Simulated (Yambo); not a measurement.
Yambo run on ZnSe (wurtzite, space group P6_3mc, No. 186). The wavefunctions are PBE (stringent potentials; Quantum ESPRESSO, PseudoDojo norm-conserving, 104 Ry, without SOC) ones on a 3×3×2 mesh (44 occupied bands); a = 3.976 Å, b = 3.976 Å, c = 6.531 Å, α = 90.00°, β = 90.00°, γ = 120.00°.

Yambo input:

```
rim_cut
HF_and_locXC
RandQpts= 1000000
RandGvec= 1 Ry
EXXRLvcs= 104 Ry
VXCRLvcs= 416 Ry
% QPkrange
 1 | 1 | 44 | 45 |
 2 | 2 | 44 | 45 |
 5 | 5 | 44 | 45 |
 6 | 6 | 44 | 45 |
%
```

k points by index: 1 = Γ, 2 = A, 5 = K, 6 = H.

The o-*.hf file then holds:

```
#    K-point    Band    Eo [eV]    Ehf [eV]    Vxc [eV]    Vnlxc [eV]
#
    1    44    0.000000    -2.787727    -17.19844    -19.98617
    1    45    1.411747    5.491762    -12.91638    -8.836362
    2    44    -0.490152    -3.424900    -16.50253    -19.43727
    2    45    2.863201    7.280723    -12.49053    -8.073007
    5    44    -2.165028    -5.495901    -14.90063    -18.23150
    5    45    3.841576    7.626867    -9.542424    -5.757133
    6    44    -1.383158    -4.311274    -15.17378    -18.10189
    6    45    3.797051    8.141147    -12.18681    -7.842714
```
Exchange alone, without screening.

Geometry relaxed with PBEsol.

This is not the ordinary phase of the substance.
